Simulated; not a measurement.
Relaxed-ion elastic tensor of Nb (bcc (W type), space group No. 229) in GPa (Voigt order), plane-wave PAW PBEsol; density 8.82 g/cm³, 17.48 Å³ per atom.

```json
[
 {"": "1", "1": "265", "2": "142", "3": "142", "4": "0.0", "5": "0.0", "6": "0.0"},
 {"": "2", "1": "142", "2": "265", "3": "142", "4": "0.0", "5": "0.0", "6": "0.0"},
 {"": "3", "1": "142", "2": "142", "3": "265", "4": "0.0", "5": "0.0", "6": "0.0"},
 {"": "4", "1": "0.0", "2": "0.0", "3": "0.0", "4": "15.7", "5": "0.0", "6": "0.0"},
 {"": "5", "1": "0.0", "2": "0.0", "3": "0.0", "4": "0.0", "5": "15.7", "6": "0.0"},
 {"": "6", "1": "0.0", "2": "0.0", "3": "0.0", "4": "0.0", "5": "0.0", "6": "15.7"}
]
```

Question: Is the crystal mechanically stable?

Answer: Yes: the smallest eigenvalue of C is 15.7 GPa.

Question: Work out the Voigt, Reuss and Hill averages.

Answer: K_V = 183, K_R = 183, K_H = 183; G_V = 34.1, G_R = 22.4, G_H = 28.2 GPa.

Question: Give Young's modulus, Poisson's ratio, Pugh's ratio and the universal anisotropy index.

Answer: E = 9KG/(3K + G) = 80.6 GPa; ν = 0.43; K/G = 6.49 (ductile by the Pugh limit of 1.75); A_U = 5G_V/G_R + K_V/K_R − 6 = 2.60.

Question: Estimate the sound speeds and the Debye temperature.

Answer: v_l = √((K + 4G/3)/ρ) = 5000 m/s, v_t = √(G/ρ) = 1790 m/s, mean 2030 m/s; Θ = (h/k)(3n/4πV)^(1/3) v_m = 233 K.

Question: Give the Zener ratio and Young's modulus along [100], [110] and [111].

Answer: A = 2C44/(C11 − C12) = 0.26; 1/E = S11 − 2(S11 − S12 − S44/2)Γ with Γ = 0, 1/4, 1/3 gives 166, 56.0, 45.9 GPa.

Question: Solve the Christoffel equation for the three sound speeds along [100], [110], [111].

Answer: Eigenvalues of C_ijkl n_j n_l equal ρv². In km/s, slowest first: [100] 1.34, 1.34, 5.48; [110] 1.34, 2.64, 4.99; [111] 2.29, 2.29, 4.81.

Space group Im-3m (bcc (W type)). Symmetry was held in the PBEsol relaxation. The run is not spin-polarised. As this level gives no gap, shear constants depend on the k-mesh and smearing (Fermi–Dirac, 0.1 eV here). On the denser mesh and wider smearing of the elastic run this cell carries a stress of 0.5 GPa.

Potentials: the earlier of the program's two PAW sets. The files were generated under PBE; for other functionals the program regenerates the frozen cores, and for LDA and PBEsol the local potential too.
